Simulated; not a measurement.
A generated cell, not matched to a known phase here, of Al2Te3: R-3c, hexagonal axes (No. 167), hR10, corundum type; a = 6.971 Å, b = 6.971 Å, c = 18.850 Å, α = 90.00°, β = 90.00°, γ = 120.00°; Al 12c (0.000, 0.000, 0.152); Te 18e (0.305, 0.305, 0.250). Calculation: PBEsol (plane waves to 420 eV, PAW, scalar-relativistic). Element references, the lowest calculated here: Te (P3₁21), Al (Fm-3m).

Total energies (eV/atom, σ → 0; comparable only within this code, potentials and settings):

```csv
phase,E (eV/atom)
Al2Te3 (R-3c),-4351.078
Te (P3₁21),-6901.513
Al (Fm-3m),-524.548
```

Question: What is the formation energy of this R-3c form of Al2Te3 from the elements?

Answer: E_f = -4351.078 − [2 × (-524.548) + 3 × (-6901.513)] / 5 = -0.35 eV/atom (-1.8 eV per formula unit).

A lower structure of this composition may exist.

Static energies, no anion corrections, no zero-point energy. Values are rounded to 0.01 eV/atom. Not shown to be the ambient phase of their composition (a lower form may be missing, and a cell relaxed within its start's symmetry can be a saddle point): Al2Te3 (R-3c). Spin-orbit coupling is missing from these energies, which matters for elements this heavy. The compounds carry no spin polarisation.
